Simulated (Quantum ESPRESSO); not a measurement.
## Band energies of SiBr₃

```xyz
8
Lattice="3.3240 -5.7257 -0.0006 3.3240 5.7257 -0.0006 -2.3220 0.0000 7.1351" Properties=species:S:1:pos:R:3 pbc="T T T"
Si     2.2239     0.0000     2.4001
Si     2.1020     0.0000     4.7338
Br     4.3602     0.0000     1.8107
Br    -0.0343     0.0000     5.3232
Br     1.2092    -1.8213     1.6464
Br     3.1167     1.8213     5.4875
Br     3.1167    -1.8213     5.4875
Br     1.2092     1.8213     1.6464
```

PBEsol (Quantum ESPRESSO, PseudoDojo norm-conserving, 46 Ry, without SOC); path ΓYFHZIF1,H1Y1XΓN,MΓ; energies in eV from the valence-band maximum.

```
k (1/Å)  point  band 21  band 22  band 23  band 24  band 25  band 26  band 27  band 28
-------  -----  -------  -------  -------  -------  -------  -------  -------  -------
0.00         Γ    -0.82    -0.55    -0.55    -0.49    -0.41     4.10     4.52     4.56
0.22              -0.81    -0.66    -0.59    -0.52    -0.44     4.16     4.64     4.66
0.43              -0.80    -0.63    -0.43    -0.40    -0.33     3.99     4.63     4.82
0.65         Y    -0.77    -0.61    -0.33    -0.26    -0.23     3.85     4.50     4.65
0.65         F    -0.79    -0.76    -0.36    -0.26    -0.06     3.98     4.56     4.71
1.01         H    -0.61    -0.51    -0.39    -0.24    -0.04     4.04     4.30     4.43
1.19              -0.64    -0.62    -0.47    -0.37     0.00     4.08     4.44     4.54
1.55         Z    -0.61    -0.60    -0.50    -0.36    -0.02     3.81     4.52     4.61
1.73              -0.85    -0.65    -0.51    -0.48    -0.01     3.96     4.54     4.72
1.91              -0.80    -0.80    -0.47    -0.47     0.00     4.09     4.58     4.77
2.10         I    -0.90    -0.88    -0.38    -0.36    -0.01     4.08     4.59     4.75
2.10        F1    -0.79    -0.76    -0.36    -0.26    -0.06     3.98     4.56     4.71
2.46        H1    -0.61    -0.51    -0.39    -0.24    -0.04     4.04     4.30     4.43
2.46        Y1    -0.77    -0.61    -0.33    -0.26    -0.23     3.85     4.50     4.65
2.63              -0.71    -0.69    -0.42    -0.23    -0.19     4.00     4.35     4.62
2.81         X    -0.73    -0.69    -0.49    -0.22    -0.19     4.12     4.33     4.52
2.99              -0.77    -0.64    -0.58    -0.35    -0.29     4.22     4.41     4.48
3.17              -0.77    -0.61    -0.56    -0.51    -0.49     4.18     4.49     4.67
3.36         Γ    -0.82    -0.55    -0.55    -0.49    -0.41     4.10     4.52     4.56
3.50              -0.73    -0.65    -0.59    -0.53    -0.44     4.14     4.56     4.64
3.78              -0.82    -0.61    -0.50    -0.42    -0.26     4.07     4.63     4.76
3.92         N    -0.84    -0.62    -0.40    -0.40    -0.21     4.02     4.62     4.80
3.92         M    -0.85    -0.51    -0.48    -0.31    -0.03     4.11     4.22     4.66
4.05              -0.82    -0.55    -0.49    -0.36    -0.07     4.17     4.24     4.71
4.17              -0.76    -0.68    -0.47    -0.46    -0.19     4.21     4.33     4.77
4.29              -0.84    -0.66    -0.53    -0.45    -0.36     4.18     4.44     4.69
4.54         Γ    -0.82    -0.55    -0.55    -0.49    -0.41     4.10     4.52     4.56
```

The PBEsol gap is 3.81 eV and nearly direct: the edges lie at 33 % of the way from H to Z and Z, the smallest direct gap within 0.02 eV of it. Another valence extremum on the path lies within 0.02 eV, too close to call.

Spin-orbit splittings are left out.

Geometry relaxed with PBE+D3(BJ).
